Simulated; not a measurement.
Te2Pt:
Space group P-3m1 (No. 164); a = b = 4.0198 Å, c = 5.0909 Å, α = β = 90.00°, γ = 120.00°

| atom | site | symmetry | x | y | z |
|---|---|---|---|---|---|
| Te | 2d | 3m. | 0.3333 | 0.6667 | 0.2633 |
| Pt | 1a | -3m. | 0.0000 | 0.0000 | 0.0000 |

Relaxed at zero pressure with LDA (plane waves, PAW).

Task: The volume is raised by 6 % and shape and atoms relax at that volume. What pressure results, and how do the axes share the change?

Result: -2.7 GPa; a 0.6 %, b 0.6 %, c 4.8 %; the energy rises by 14 meV/atom.

Task: Give the new structure.

Result: 
Space group P-3m1 (No. 164); a = 4.043 Å, b = 4.043 Å, c = 5.334 Å, α = 90.00°, β = 90.00°, γ = 120.00°

```
atom  site  symmetry       x       y       z
----  ----  --------  ------  ------  ------
Te      2d       3m.  0.3333  0.6667  0.2518
Pt      1a      -3m.  0.0000  0.0000  0.0000
```

The phase is kept; no other phase was compared at this pressure.

The LDA relaxation kept the symmetry of its start; of distortions, only those at the zone centre were tested. The run is not spin-polarised. A crystal of weakly bound layers computed without a dispersion correction: the cell and the soft elastic constants depend strongly on that. Scalar-relativistic: spin–orbit coupling is off unless named, which matters more the heavier the elements.

Potentials: the earlier of the program's two PAW sets. The files were generated under PBE; for other functionals the program regenerates the frozen cores, and for LDA and PBEsol the local potential too.
